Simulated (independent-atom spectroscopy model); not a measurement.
**Ion backscattering of CeSn₂Rh**

Material: CeSn₂Rh, density 8.329 g/cm³ (from a DFT-relaxed cell). Simulated ion backscattering from a thin film (Rutherford cross sections with L'Ecuyer screening, mean atomic weights, no energy loss or resonances); ideal resolution, and atoms about as light as the ion give no peak.

Input settings:

```yaml
task: "rbs"
elements: ["Ce", "Sn", "Rh"]
counts: [1, 2, 1]
density: 8.329   # g/cm^3
ion: "H"
ion_energy: 0.2   # MeV
scattering_angle: 150   # deg
```

Conditions: 0.2 MeV ¹H ions, scattering angle 150°.

| energy (keV) | assignment | relative intensity | kinematic factor | cross section (b/sr) |
| --- | --- | --- | --- | --- |
| 192.8 | Rh | 40.7 | 0.9641 | 72.4 |
| 193.8 | Sn | 100.0 | 0.9688 | 88.8 |
| 194.7 | Ce | 66.6 | 0.9735 | 118 |
